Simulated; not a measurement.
P2O5 in space group Pnma (No. 62; Pearson symbol oP28), the unnamed program at the PBE level (PAW), all energies at zero smearing, with the estimated change up to a 700 eV cutoff added, with one set of potentials and settings (totals compare only within such a set). Cell of 28 atoms (8 P, 20 O): -17398.698 eV.

| element | reference phase | E (eV/atom) |
|---|---|---|
| P | Cmce, 4 atoms in the cell | -755.6743 |
| O | C2/m, 4 atoms in the cell, spin-polarised | -565.0000 |

Formation energy per atom, worked out: (-17398.698 − 8×(-755.6743) − 20×(-565.0000))/28 = -1.904 eV/atom (-184 kJ per mol of atoms), at 0 K, without zero-point energy or fitted corrections.

The workflow started from a Materials Project entry (that database holds measured and hypothetical structures alike); the Crystallography Open Database files this formula in space group No. 62, but the cells were not matched. Whether it is the stable phase at ambient conditions was not checked. The cell was relaxed with PBE under the symmetry of its start; whether a distortion lowers the energy is not shown. A crystal of weakly bound layers computed without a dispersion correction: the cell and the soft elastic constants depend strongly on that. The references are the lowest solids computed at this level, not always the standard phases (solids in place of the gases).

Potentials: the later of the program's two PAW sets.
